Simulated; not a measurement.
**Zr$_{3}$Cu: distorted cells**

Computed with an electronic-structure code, DFT PBE, scalar-relativistic, plane waves, PAW.

Plane waves to 420 eV, a k mesh through Γ of 9×9×9 on the computed 4-atom cell and Gaussian smearing (0.10 eV); no spin polarisation.

Reference cell:

```xyz
4
Lattice="4.3115 0.0000 0.0000 0.0000 4.3115 0.0000 0.0000 0.0000 4.3115" Properties=species:S:1:pos:R:3 pbc="T T T"
Zr    2.1558    2.1558    0.0000
Zr    2.1558    0.0000    2.1558
Zr    0.0000    2.1558    2.1558
Cu    0.0000    0.0000    0.0000
```

Each variant moves atoms of this cell by the vectors given, if any (Å), and then applies a symmetric strain (tensor components, Cartesian axes). The reference cell isn't relaxed at this level. Energies are per atom at zero smearing, counted from the lowest variant. Pressure is positive in compression.

1. strain (xx yy zz yz xz xy, %) -1.55 -1.55 -1.55 -1.00 -1.00 -1.00
2. strain (xx yy zz yz xz xy, %) 1.99 1.99 1.99 -4.00 4.00 -4.00; moves: Zr1 (-0.007, 0.013, -0.010); Zr2 (-0.013, 0.010, -0.007); Zr3 (-0.010, 0.007, -0.013); Cu4 (0.030, -0.030, 0.030)
3. strain (xx yy zz yz xz xy, %) -0.17 -0.17 -0.17 -2.00 2.00 2.00
4. strain (xx yy zz yz xz xy, %) -1.16 -1.16 -1.16 6.00 6.00 6.00

```json
{"variant": "1", "ΔE (meV/atom)": "8.2", "P (GPa)": "5.24", "largest force (eV/Å)": "0.00", "space group": "R-3m"}
{"variant": "2", "ΔE (meV/atom)": "41.4", "P (GPa)": "-3.75", "largest force (eV/Å)": "0.05", "space group": "R3"}
{"variant": "3", "ΔE (meV/atom)": "0.0", "P (GPa)": "0.96", "largest force (eV/Å)": "0.00", "space group": "R-3m"}
{"variant": "4", "ΔE (meV/atom)": "131.4", "P (GPa)": "7.79", "largest force (eV/Å)": "0.00", "space group": "R-3m"}
```

Cost: 4 timed runs behind this (PBE single point; inputs of 4 atoms) took 5.1 to 13 s of wall time each, on one thread (processor not recorded). The program was a development build.
